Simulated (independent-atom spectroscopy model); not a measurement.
# Electron backscattering and penetration of Nb₂ZnPb₃O₉

Material: Nb₂ZnPb₃O₉, density 7.866 g/cm³ (from a DFT-relaxed cell). Monte Carlo simulation with 6000 electron tracks, free-atom Dirac elastic cross sections and the Joy-Luo stopping power; no straggling, secondaries or channelling.

Beam tilt 45° from the normal.

```tsv
beam (keV)	backscatter coefficient	mean exit energy / beam energy	depth holding 99 % of tracks (nm)	median deposition depth (nm)	radius holding 90 % of exits (nm)
2	0.43	0.72	39	9.5	20
7	0.47	0.76	230	60	130
50	0.52	0.79	5200	1400	2800
```

Run: 1.4 s of CPU time on 1 thread of Intel(R) Xeon(R) Processor @ 2.60GHz (shared host), peak memory 0.87 GiB.
